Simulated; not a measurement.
Input:

Input:
```yaml
crystal:
  lattice:
    - [3.3909855798, 0.0, 0.0]
    - [0.0, 4.045429995, 0.0]
    - [0.0, 0.0, 5.7751494811]
  atoms:
    - { symbol: Ca, position: [0.0, 0.14416051, 0.7022052962] }
    - { symbol: Ca, position: [0.0, 0.85583949, 0.2022052962] }
    - { symbol: F, position: [0.5, 0.0914020163, 0.979791718] }
    - { symbol: F, position: [0.5, 0.9085979837, 0.479791718] }
    - { symbol: F, position: [0.0, 0.6329970542, 0.8510029858] }
    - { symbol: F, position: [0.0, 0.3670029458, 0.3510029858] }
kpoints:
  mp_grid: { grid: [8, 7, 5] }
basis: { xc_grid: 2 }
hamiltonian:
  xc: lda
  pseudopotentials: { kind: paw }
scf:
  occupations: { method: gaussian, width: 0.01 }
relax:
  f_tol: 0.002
  max_steps: 60
  cell: { stress_tol: 0.015 }
output: { eigenvalues: true }
```

Output (shortened):

```
Pseudopotential: Ca, paw, valence charge 10
Pseudopotential: F, paw, valence charge 7
Functional definition: SPW92
Crystal: 6 atoms, lattice volume = 79.223 Å³
Basis set: ecut = 420 eV, 1549 PW (Γ), exchange–correlation on 48×60×80 points (8 copies of the dense FFT grid, shifted against one another)
Bands: 30, of which v1, the nominal top of the filled ones, is band 24 counted from 1 (23 counted from 0)
Symmetry: 4 space group operations
Space group: Pmc21 (ITA 26), of the structure as read, at distance tolerance 4.3e-5 Å
k-points: 60 of 280 (time reversal used)
SCF iter   1: F=—  HF=-6732.143705 eV  |F-HF|=—  |Δ(HF+E_count)|=         —  Δρ=1.95e-2  dr2=2.14e-1  ethr=1.77e-3  ⟨swp⟩=8.8  Hψ=9607  notcnv=0
preconditioner: auto → Resta (q_TF=auto, 2.510 Å⁻¹)
SCF iter   2: F=—  HF=-6732.081029 eV  |F-HF|=—  |Δ(HF+E_count)|=   6.27e-2  Δρ=5.11e-3  dr2=6.89e-3  ethr=4.46e-4  ⟨swp⟩=2.1  Hψ=3288  notcnv=0  defer=105
SCF iter   3: F=—  HF=-6732.079175 eV  |F-HF|=—  |Δ(HF+E_count)|=   1.85e-3  Δρ=2.22e-3  dr2=2.20e-3  ethr=1.43e-5  ⟨swp⟩=2.0  Hψ=2670  notcnv=0  defer=105
SCF iter   4: F=—  HF=-6732.078668 eV  |F-HF|=—  |Δ(HF+E_count)|=   5.07e-4  Δρ=7.65e-4  dr2=2.83e-4  ethr=4.59e-6  ⟨swp⟩=2.0  Hψ=1950  notcnv=0  defer=105
SCF iter   5: F=—  HF=-6732.078595 eV  |F-HF|=—  |Δ(HF+E_count)|=   7.27e-5  Δρ=1.53e-4  dr2=1.32e-5  ethr=5.89e-7  ⟨swp⟩=2.9  Hψ=3349  notcnv=0  defer=105
SCF iter   6: F=—  HF=-6732.078594 eV  |F-HF|=—  |Δ(HF+E_count)|=   1.10e-6  Δρ=3.84e-5  dr2=1.18e-6  ethr=2.74e-8  ⟨swp⟩=2.3  Hψ=2607  notcnv=0  defer=105
SCF iter   7: F=-6732.078594 eV  HF=-6732.078594 eV  |F-HF|=1.15e-8  |Δ(HF+E_count)|=   4.02e-7  Δρ=9.37e-6  dr2=5.96e-8  ethr=2.08e-10  ⟨swp⟩=7.8  Hψ=8527  notcnv=0
SCF 1 converged in 7 iterations: F = -6732.078594 eV  dr2 = 5.96e-8
relax step   1: F+E_penalty+E_count = -6732.07859445 eV  Δ(F+E_penalty+E_count) = +0.000e0 eV  max|allowed force component| = 1.831e-4 eV/Å  Δτ_max = 0.0000 Å  P = -0.004 GPa  Ω = 79.223 Å³  (7 SCF iters, dr2 threshold 1.00e-7 eV, accepted)
Crystal: 6 atoms, lattice volume = 79.223 Å³
iter 1 solved again at ethr=7.75e-7 eV; its pass at ethr=3.10e-3 eV (dr2=3.72e-4 eV) is discarded
SCF iter   1: F=—  HF=-6732.078596 eV  |F-HF|=—  |Δ(HF+E_count)|=         —  Δρ=9.21e-6  dr2=5.93e-8  ethr=7.75e-7  ⟨swp⟩=3.2  Hψ=14186  notcnv=0
preconditioner: auto → Resta (q_TF=auto, 2.510 Å⁻¹)
SCF iter   2: F=—  HF=-6732.078594 eV  |F-HF|=—  |Δ(HF+E_count)|=   1.46e-6  Δρ=4.11e-6  dr2=1.58e-8  ethr=1.24e-10  ⟨swp⟩=3.0  Hψ=3618  notcnv=0
SCF iter   3: F=—  HF=-6732.078594 eV  |F-HF|=—  |Δ(HF+E_count)|=   5.31e-9  Δρ=2.11e-6  dr2=5.85e-9  ethr=3.30e-11  ⟨swp⟩=1.0  Hψ=1800  notcnv=0
SCF iter   4: F=—  HF=-6732.078594 eV  |F-HF|=—  |Δ(HF+E_count)|=   2.49e-9  Δρ=5.23e-7  dr2=8.41e-11  ethr=1.22e-11  ⟨swp⟩=2.1  Hψ=2621  notcnv=0
SCF iter   5: F=—  HF=-6732.078594 eV  |F-HF|=—  |Δ(HF+E_count)|=  2.73e-12  Δρ=1.45e-7  dr2=9.19e-12  ethr=1.00e-12  ⟨swp⟩=1.0  Hψ=1800  notcnv=0
SCF iter   6: F=-6732.078594 eV  HF=-6732.078594 eV  |F-HF|=0.00e0  |Δ(HF+E_count)|=  2.73e-12  Δρ=2.57e-8  dr2=3.84e-13  ethr=1.00e-12  ⟨swp⟩=5.0  Hψ=7132  notcnv=0
SCF 2 converged in 6 iterations: F = -6732.078594 eV  dr2 = 3.84e-13
relax step   2: F+E_penalty+E_count = -6732.07859447 eV  Δ(F+E_penalty+E_count) = -2.010e-8 eV  max|allowed force component| = 8.620e-5 eV/Å  Δτ_max = 0.0000 Å  P = -0.005 GPa  Ω = 79.223 Å³  stress off target by 6.36e-3 GPa  SCF on the basis re-selected at …
basis re-selected at this cell: Δ(F+E_penalty+E_count) = -2.010e-8 eV, ΔP =  0.000 GPa vs the last step
the relaxation is at rest under the 4 symmetry operations that the run kept from its start: a minimum is not shown …
SCF converged after 6 iterations
Free energy (F): -6732.078594 eV
Harris-Foulkes:  -6732.078594 eV  (|F-HF|=0.00e0)
Internal energy: -6732.078594 eV  (E = F + TS)
E sigma→0 (E₀):  -6732.078594 eV
Fermi energy:    6.479564 eV
--- Per-component energies (eV) ---
  E_band       = -378.846795
  E_kinetic    = 1382.866839
  E_local      = -3599.616982  (includes V_loc(G=0)·N_el)
  E_nonlocal   = 436.987270
  E_hartree    = 1275.323809
  E_xc         = -586.433955
  E_vxc        = -749.171385  (∫ρ·V_xc dr)
  E_paw        = -2383.101079  (= ΣΔE_a)
  E_vpaw       = -400.568334  (= ΣTr[D̂ρ^β])
  E_aug_tail   = 0.008163  (compensation charges beyond the density's cutoff)
  E_ewald      = -3259.131999
  E_core_change = 1.019338  (= ΣΔE_core)
  E_smearing   =  0.000000  (= −TS)
  E_closure    =  0.000000  (closes the sum)
  Σ components = -6732.078594   (vs F -6732.078594, Δ=0.00e0)
  [band-id]    e_kinetic+e_local+e_nonlocal+2·e_hartree+e_vxc+e_vpaw+e_augmentation_tail = -378.846811   (vs E_band -378.846795, Δ=-1.62e-5)
--- Forces (eV/Å), atoms counted from 1 ---
  atom   1  Ca     0.00000000     0.00007661    -0.00006469
  atom   2  Ca     0.00000000    -0.00007661    -0.00006469
  atom   3  F      0.00000000    -0.00000948     0.00006901
  atom   4  F      0.00000000     0.00000948     0.00006901
  atom   5  F      0.00000000    -0.00008620    -0.00000415
  atom   6  F      0.00000000     0.00008620    -0.00000415
  max |Σ_I F_I| component: 3.28e-7 eV/Å
--- Stress (GPa, compression-positive) ---
       -0.006365       0.000000       0.000000
        0.000000      -0.004254       0.000000
        0.000000       0.000000      -0.003778
  P = ⅓ Tr σ = -0.0048 GPa (-0.048 kbar)
--- Band table (eV; the first three rows and the last of 60) ---
  k-point 0: bands = ["-32.4790", "-32.3629", "-17.1796", "-16.5479", "-16.0199", "-15.9586", "-13.6858", "-13.6763", "-13.6178", "-13.5482", "-13.4523", "-12.9268", "0.5832", "0.8756", "1.0072", "1.0809", "1.5854", "1.7738", "1.9717", "2.5598", "2.8732", …
  k-point 1: bands = ["-32.4681", "-32.3742", "-17.1254", "-16.6153", "-16.0153", "-15.9643", "-13.6729", "-13.6669", "-13.6083", "-13.5615", "-13.4096", "-12.9759", "0.7118", "0.9556", "1.0270", "1.1267", "1.5346", "1.7270", "1.8403", "2.3740", "2.8838", …
  k-point 2: bands = ["-32.4393", "-32.4035", "-16.9781", "-16.7839", "-16.0002", "-15.9800", "-13.6426", "-13.6389", "-13.6160", "-13.5963", "-13.2754", "-13.1071", "0.9964", "1.0712", "1.1698", "1.2490", "1.4046", "1.5261", "1.7015", "1.9654", "2.9011", …
  k-point 59: bands = ["-32.3842", "-32.3581", "-16.7613", "-16.7228", "-16.6158", "-16.5501", "-13.8280", "-13.6193", "-13.6049", "-13.3517", "-12.9902", "-12.8258", "0.5373", "0.7658", "0.8162", "0.9235", "1.5604", "1.7361", "1.9555", "2.0901", "2.3609", …
--- Relaxed structure (1 steps of the walk, 1 accepted, 1 SCFs on fresh bases) ---
  F+E_penalty+E_count = -6732.07859447 eV   max|allowed force component| = 8.620e-5 eV/Å   (the final SCF, on the basis selected at the relaxed cell)
  cell:  # Å, volume = 79.2235 Å³
    - [3.3909855798, 0.0, 0.0]
    - [0.0, 4.045429995, 0.0]
    - [0.0, 0.0, 5.7751494811]
  atoms:
    - { symbol: Ca, position: [0.0, 0.14416051000000002, 0.7022052962000002] }
    - { symbol: Ca, position: [0.0, 0.8558394900000001, 0.2022052962] }
    - { symbol: F, position: [0.5, 0.0914020163, 0.9797917180000001] }
    - { symbol: F, position: [0.5, 0.9085979837000001, 0.479791718] }
    - { symbol: F, position: [0.0, 0.6329970542000001, 0.8510029858000001] }
    - { symbol: F, position: [0.0, 0.3670029458, 0.3510029858] }
```

Cost: around 14 core-seconds (rough) on shared cores.

Space group Pmc2_1. The first step of the workflow began from a Materials Project structure, measured or hypothetical; the Crystallography Open Database copy checked does not list it. It is not the phase usual at ambient conditions (space group No. 225). The LDA relaxation kept the symmetry of its start; whether a distortion lowers the energy is not shown.

Potentials: the later of the program's two PAW sets.

The program is a plane-wave DFT code.
